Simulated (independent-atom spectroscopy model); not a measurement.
# FeMoClO₄: photoelectron survey

Material: FeMoClO₄, density 3.669 g/cm³ (from a cell in the Crystallography Open Database). Simulated without chemical shifts from Dirac-Slater cross sections, dipole angular factors and TPP-2M paths; analyser transmission is flat. The TPP-2M gap parameter is set to 0, which shortens the paths if the solid is an insulator. At this photon energy non-dipole terms are ignored and TPP-2M is extrapolated. Listed are full shells bound by more than 14 eV, with kinetic energy above 150 eV and area above 1 % of the strongest (a doublet is listed only if both partners pass the cuts on binding and kinetic energy, and then whole if its stronger partner passes 1 %); Auger lines and the 2s levels of N, O and F are left out, and shallow levels are bands in real solids.

Conditions: photon energy 9251.7 eV, 54.7° between source and analyser.

| binding energy (eV) | assignment | relative intensity |
| --- | --- | --- |
| 35.5 | Mo 4p3/2 | 2.3 |
| 37.6 | Mo 4p1/2 | 1.3 |
| 52.7 | Fe 3p | 1.9 |
| 63.2 | Mo 4s | 3.1 |
| 91.3 | Fe 3s | 3.4 |
| 227.9 | Mo 3d5/2 | 2.2 |
| 231.1 | Mo 3d3/2 | 1.6 |
| 270.0 | Cl 2s | 5.0 |
| 394.0 | Mo 3p3/2 | 15.8 |
| 411.6 | Mo 3p1/2 | 9.0 |
| 506.3 | Mo 3s | 17.3 |
| 532.0 | O 1s | 13.4 |
| 706.8 | Fe 2p3/2 | 8.8 |
| 719.9 | Fe 2p1/2 | 4.8 |
| 844.6 | Fe 2s | 22.4 |
| 2520.0 | Mo 2p3/2 | 82.1 |
| 2625.0 | Mo 2p1/2 | 46.3 |
| 2822.0 | Cl 1s | 55.3 |
| 2866.0 | Mo 2s | 73.7 |
| 7112.0 | Fe 1s | 100.0 |

Question: How do the shares of the listed intensity compare with the atomic fractions?

Answer: Mo: 54.2 % of the intensity, 14.3 % of the atoms; Fe: 30.1 % of the intensity, 14.3 % of the atoms; Cl: 12.8 % of the intensity, 14.3 % of the atoms; O: 2.8 % of the intensity, 57.1 % of the atoms. Subshell cross sections and mean free paths differ from peak to peak.
